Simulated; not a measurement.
WS2:
```
WS2
1.0
    1.59385     0.92021     7.49104
   -1.59385     0.92021     7.49104
    0.00000    -1.84042     7.49104
W S
1 2
Cartesian
  0.00000   0.00000  22.47289
  0.00000   0.00000  16.55292
  0.00000   0.00000  13.41075
```

Relaxed with PBE. Special points in fractions of this cell's reciprocal vectors: Γ (0.000, 0.000, 0.000); T (0.500, 0.500, 0.500); H2 (0.823, 0.177, 0.500); H0 (0.500, -0.177, 0.177); L (0.500, 0.000, 0.000); S0 (0.338, -0.338, 0.000); S2 (0.662, 0.000, 0.338); F (0.500, 0.000, 0.500).

Problem. List the band energies nearest the valence-band maximum at these points for DFT-PBE with PAW potentials.

Solution. In eV from the valence-band maximum; about four levels below and three above (degenerate sets whole), none deeper than 8.9 eV; points with the same levels are listed once.

```json
[
 {"k": "Γ", "below": "-1.99 -1.79 -1.79 -0.39", "above": "2.70 2.70 2.86 2.86"},
 {"k": "T", "below": "-2.52 -1.78 -1.78 0.00", "above": "2.71 2.71 2.85 2.85"},
 {"k": "H2", "below": "-4.04 -3.41 -2.52 -0.18", "above": "1.66 3.16 3.84"},
 {"k": "L", "below": "-3.56 -2.24 -1.43 -1.10", "above": "2.66 3.09 3.92"},
 {"k": "S0", "below": "-4.04 -3.40 -2.53 -0.17", "above": "1.64 3.16 3.84"},
 {"k": "F", "below": "-3.56 -2.33 -1.45 -1.07", "above": "2.66 3.12 3.78"}
]
```

Space group R3m. The cell is a constructed one: a structure type filled with these elements; the Crystallography Open Database files this formula in space group No. 160, but the cells were not matched. It is not the phase usual at ambient conditions (space group No. 194). The PBE relaxation kept the symmetry of its start; its stability against distortions is not shown here. No spin polarisation was allowed. The volume moved by 21 % from the start of the relaxation. A crystal of weakly bound layers computed without a dispersion correction: the cell and the soft elastic constants depend strongly on that. Spin–orbit coupling is left out wherever it is not named.

Potentials: the later of the program's two PAW sets.
